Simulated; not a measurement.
SrTe:
```yaml
crystal:
  lattice:
    - [0.00000, 3.35291, 3.35291]
    - [3.35291, 0.00000, 3.35291]
    - [3.35291, 3.35291, 0.00000]
  atoms:
    - { symbol: Sr, position: [0.00000, 0.00000, 0.00000] }
    - { symbol: Te, position: [0.50000, 0.50000, 0.50000] }
```

Relaxed with r²SCAN. Special points in fractions of this cell's reciprocal vectors: Γ (0.000, 0.000, 0.000); X (0.500, 0.000, 0.500); U (0.625, 0.250, 0.625); K (0.375, 0.375, 0.750); L (0.500, 0.500, 0.500); W (0.500, 0.250, 0.750).

List the band energies nearest the valence-band maximum at these points for plane-wave PAW r²SCAN with spin–orbit coupling.

In eV from the valence-band maximum; about four levels below and three above (degenerate sets whole), none deeper than 8.9 eV; points with the same levels are listed once.

```csv
k,below,above
Γ,0.00 0.00 0.00 0.00,3.26 3.26 3.49 3.49 3.49 3.49
X,-1.21 -1.21 -0.77 -0.77,1.90 1.90 4.26 4.26
U,-1.84 -1.84 -1.14 -1.14,3.01 3.01 5.25 5.25
L,-1.51 -1.51 -1.12 -1.12,4.10 4.10 5.46 5.46
W,-1.66 -1.66 -1.56 -1.56,4.10 4.10 4.19 4.19
```

Space group Fm-3m (rock salt). The cell was relaxed with r²SCAN under the symmetry of its start.

Potentials: the later of the program's two PAW sets.
